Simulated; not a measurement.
BaHI in space group P4/nmm (No. 129; Ba on 2c, H on 2a, I on 2c) at seven volumes, plane-wave PAW r²SCAN, shape and atoms relaxed at each. One row is withheld.

| V (Å³/atom) | P (GPa) | gap on the k-mesh (eV) |
|---|---|---|
| 26.649 | 3.08 | 2.93 |
| 27.528 | 1.86 | 3.02 |
| 28.406 | ? | ? |
| 29.285 | -0.01 | 3.19 |
| 30.163 | -0.69 | 3.26 |
| 31.042 | -1.16 | 3.32 |
| 31.920 | -1.32 | 3.40 |

Fit the shown pressures and predict the withheld one.

P = (3/2)B₀(x^(7/2) − x^(5/2))[1 + (3/4)(B′ − 4)(x − 1)] with x = (V₀/V)^(2/3). Least squares on the six rows gives V₀ = 29.235 Å³/atom, B₀ = 23.2 GPa, B′ = 8.33. At V = 28.406, x = 1.0194 and P = 0.75 GPa. The run itself gave 0.84 GPa.

Do the same for the gap.

A parabola in y = ln(V/V₀) gives E_g = 3.18 + (2.6)y + (-1)y² eV; at y = -0.0288 that is 3.11 eV. The run gave 3.11 eV.

The workflow started from a Materials Project entry (that database holds measured and hypothetical structures alike); the Crystallography Open Database files this formula in space group No. 129, but the cells were not matched. Its standing as an ambient phase is unchecked. Symmetry was held in the r²SCAN relaxation; of distortions, only those at the zone centre were tested. Spin–orbit coupling is left out wherever it is not named.

Potentials: the later of the program's two PAW sets.
